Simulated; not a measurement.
Method: DFT PBE, scalar-relativistic, plane waves, PAW. Settings: cutoff 420 eV, Γ-centred meshes spaced at most about 0.3 Å⁻¹, and about 0.25 Å⁻¹ or finer for metals (2π included), Gaussian smearing. No spin polarisation in the final relaxations.

These are static total energies at zero pressure. All come from trial cells, and lower structures may exist.

**Question.** These unrelaxed guesses for VCrC are each relaxed within their symmetry. Order them by the energy at which they end, lowest first.
1.

```
CELL_PARAMETERS angstrom
3.62227 0.00000 0.00000
-1.81113 3.13698 0.00000
0.00000 0.00000 6.52481
ATOMIC_POSITIONS crystal
V 0.66667 0.33333 0.67186
V 0.66667 0.33333 0.32814
Cr 0.33333 0.66667 0.26971
Cr 0.33333 0.66667 0.73029
C 0.00000 0.00000 0.76415
C 0.00000 0.00000 0.23585
```

2.

```
CELL_PARAMETERS angstrom
4.18429 0.00000 0.00000
-2.09215 3.62370 0.00000
0.00000 0.00000 4.95456
ATOMIC_POSITIONS crystal
V 0.33333 0.66667 0.19345
V 0.66667 0.33333 0.19345
Cr 0.33333 0.66667 0.58376
Cr 0.66667 0.33333 0.58376
C 0.00000 0.00000 0.55984
C 0.00000 0.00000 0.23467
```

3.

```
CELL_PARAMETERS angstrom
3.28739 0.00000 0.00000
0.00000 3.28739 0.00000
0.00000 0.00000 3.39368
ATOMIC_POSITIONS crystal
V 0.00000 0.00000 0.00000
Cr 0.50000 0.50000 0.00000
C 0.50000 0.50000 0.50000
```

**Answer.** 2 (ends in P6mm, 0 meV/atom), 1 (ends in P-6m2, 126 meV/atom), 3 (ends in P4/mmm, 0.47 eV/atom). Even the lowest end lies +0.99 eV/atom against the elements.

Trial moments died out on the coarse mesh in P6mm, P-6m2 and P4/mmm; another magnetic start might hold. Cells relaxed within their symmetry can be saddle points. Some types were kept out of the candidates beforehand, so the set may lack a known form.

Wall times with 3 to 6 atoms in the input, where recorded: PBE single point (3 runs), 25 to 83 s each; PBE cell relaxation (3 runs), 99 s to 3.6 min each. They ran on one thread of Arm Neoverse N1. Launch command: `dft run input.yaml --threads 1 --pin off --max-ram 2560MiB --backend cpu --events-out ev --progress --plain --runs-dir out`. The times give a sense of scale, and aren't a controlled comparison. The hosts were shared, so the times are rough. The program was a development build.
